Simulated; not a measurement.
Si3Ge:
```yaml
crystal:
  lattice:
    - [3.88113, 0.00000, 0.00000]
    - [0.00000, 3.88113, 0.00000]
    - [0.00000, 0.00000, 5.47823]
  atoms:
    - { symbol: Si, position: [0.50000, 0.00000, 0.75517] }
    - { symbol: Si, position: [0.00000, 0.00000, 0.00000] }
    - { symbol: Si, position: [0.00000, 0.50000, 0.24483] }
    - { symbol: Ge, position: [0.50000, 0.50000, 0.50000] }
```

Relaxed with PBEsol. Special points in fractions of this cell's reciprocal vectors: Γ (0.000, 0.000, 0.000); X (0.000, 0.500, 0.000); M (0.500, 0.500, 0.000); Z (0.000, 0.000, 0.500); R (0.000, 0.500, 0.500); A (0.500, 0.500, 0.500).

**Question.** List the band energies nearest the valence-band maximum at these points for PBEsol with spin–orbit coupling (plane waves, PAW).

**Answer.** In eV from the valence-band maximum; about four levels below and three above (degenerate sets whole), none deeper than 8.9 eV; points with the same levels are listed once.

```tsv
k	below	above
Γ	-0.03 -0.03 0.00 0.00	0.48 0.48 0.67 0.67
X	-1.57 -1.57 -1.31 -1.31	2.06 2.06 2.43 2.43
M	-2.96 -2.96 -2.91 -2.91	0.21 0.21 0.66 0.66
Z	-1.92 -1.92 -1.85 -1.85	0.78 0.78 1.10 1.10
R	-1.28 -1.28 -1.14 -1.14	0.87 0.87 1.32 1.32
A	-3.96 -3.96 -3.90 -3.90	4.07 4.07 4.25 4.25 4.26 4.26
```

Space group P-4m2. The start of the workflow was typed in or built on a structure type; neither database checked (COD, Materials Project) lists it. Its standing as an ambient phase is unchecked. The cell was relaxed with PBEsol under the symmetry of its start; of distortions, only those at the zone centre were tested.

Potentials: the earlier of the program's two PAW sets. The files were generated under PBE; for other functionals the program regenerates the frozen cores, and for LDA and PBEsol the local potential too.
